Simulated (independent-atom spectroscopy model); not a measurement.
Electron backscattering and penetration of Nd₂P₇Rh₁₂

Material: Nd₂P₇Rh₁₂, density 9.363 g/cm³ (from a DFT-relaxed cell). Monte Carlo simulation with 6000 electron tracks, free-atom Dirac elastic cross sections and the Joy-Luo stopping power; no straggling, secondaries or channelling.

Input settings:

```yaml
task: "sem"
elements: ["Nd", "P", "Rh"]
counts: [2, 7, 12]
density: 9.363   # g/cm^3
beam_energy: [7, 15, 50]   # keV
tilt: 60   # deg
```

Beam tilt 60° from the normal.

| beam (keV) | backscatter coefficient | mean exit energy / beam energy | depth holding 99 % of tracks (nm) | median deposition depth (nm) | radius holding 90 % of exits (nm) |
| --- | --- | --- | --- | --- | --- |
| 7 | 0.54 | 0.78 | 170 | 42 | 99 |
| 15 | 0.56 | 0.80 | 560 | 150 | 330 |
| 50 | 0.57 | 0.81 | 4100 | 1100 | 2300 |

Run: 1.8 s of CPU time on 1 thread of Intel(R) Xeon(R) Processor @ 2.60GHz (shared host), peak memory 0.87 GiB.
